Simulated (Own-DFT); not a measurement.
# One cell, two functionals

These are calculations, not measurements. They come from Own-DFT, an in-house plane-wave density functional program, since retired, whose code no person has reviewed. Each row is one single-point run on a periodic cell that was not relaxed, without spin or spin-orbit coupling.

Known limits, some of them of some rows only: forces on such cells failed a check on a denser k mesh; forces on such cells moved up to 12 meV/angstrom on a denser k mesh; forces on such cells passed a denser k mesh, each cell not checked; stress not checked against mesh or cutoff.

Each cell was run twice at the same cutoff, k mesh and smearing, with PBE and with PBEsol, on PseudoDojo norm-conserving files made for PBE. Atoms were moved at random from their sites; u is the rms move along one axis. Files made for PBEsol would give a somewhat different change.

```
cell,atoms,volume (Å³/atom),u (Å),cutoff (hartree),P with PBE (GPa),P with PBEsol (GPa),change (GPa)
C49 TiSi2 (Si40Ti20),60,14.47,0.049,42,0.56,-2.68,-3.25
C49 TiSi2 (Si40Ti20),60,14.18,0.019,42,1.91,-1.42,-3.32
C49 TiSi2 (Si40Ti20),60,14.36,0.046,42,2.15,-1.12,-3.27
D0_22 TiAl3 with two Al vacancies (Al28Ti10),38,16.46,0.081,42,2.60,0.76,-1.84
D0_22 TiAl3 with two Al vacancies (Al28Ti10),38,16.46,0.087,42,3.46,1.62,-1.84
D0_22 TiAl3 with two Al vacancies (Al28Ti10),38,16.46,0.030,42,1.34,-0.50,-1.84
diamond-structure SiGe with randomly placed atoms (Ge32Si32),64,21.31,0.062,42,3.23,0.93,-2.30
diamond-structure SiGe with randomly placed atoms (Ge32Si32),64,21.31,0.059,42,3.26,0.97,-2.29
diamond-structure SiGe with randomly placed atoms (Ge32Si32),64,21.31,0.031,42,2.84,0.55,-2.28
diamond-structure SiGeSn with randomly placed atoms (Ge52Si8Sn4),64,22.81,0.048,49,5.06,2.20,-2.86
diamond-structure SiGeSn with randomly placed atoms (Ge52Si8Sn4),64,22.93,0.028,49,4.26,1.42,-2.84
diamond-structure SiGeSn with randomly placed atoms (Ge52Si8Sn4),64,22.93,0.031,49,4.19,?,?
```

## Worked reading

Mean change of pressure by composition, in GPa: Si2Ti, -3.28; Ge13Si2Sn, -2.85; GeSi, -2.29; Al14Ti5, -1.84. At a fixed cell PBEsol gives the lower pressure, because it favours a smaller volume than PBE. Here the change varies more between materials than between cells of one material.

## Withheld value

Question: what PBEsol pressure should the Ge52Si8Sn4 cell with the blank give?

Adding the mean change of the cells with its composition, -2.85 GPa, to 4.19 gives 1.3 GPa. The calculation gave 1.35 GPa.
